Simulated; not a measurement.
Cs$_{2}$CaP$_{2}$O$_{7}$ in space group Cm (No. 8; Pearson symbol mS24) at seven volumes, r²SCAN (plane waves, PAW), shape and atoms relaxed at each. One row is withheld.

```csv
V (Å³/atom),P (GPa),gap on the k-mesh (eV)
15.135,6.68,6.27
15.634,4.04,6.12
16.133,?,?
16.632,0.00,5.82
17.131,-1.57,5.67
17.630,-2.89,5.52
18.129,-3.99,5.37
```

### Question
Fit the shown pressures and predict the withheld one.

### Answer
Third-order Birch–Murnaghan: P = (3/2)B₀(x^(7/2) − x^(5/2))[1 + (3/4)(B′ − 4)(x − 1)] with x = (V₀/V)^(2/3). Least squares on the six rows gives V₀ = 16.629 Å³/atom, B₀ = 56.68 GPa, B′ = 4.74. At V = 16.133, x = 1.0204 and P = 1.84 GPa. The run itself gave 1.84 GPa.

### Question
Do the same for the gap.

### Answer
A parabola in y = ln(V/V₀) gives E_g = 5.82 + (-5.0)y + (-2)y² eV; at y = -0.0303 that is 5.97 eV. The run gave 5.97 eV.

The workflow started from a Materials Project entry (that database holds measured and hypothetical structures alike); the Crystallography Open Database copy checked does not list it. Its standing as an ambient phase is unchecked. The r²SCAN relaxation kept the symmetry of its start; its stability against distortions is not shown here. Scalar-relativistic: spin–orbit coupling is off unless named, which matters more the heavier the elements.

Potentials: the later of the program's two PAW sets.
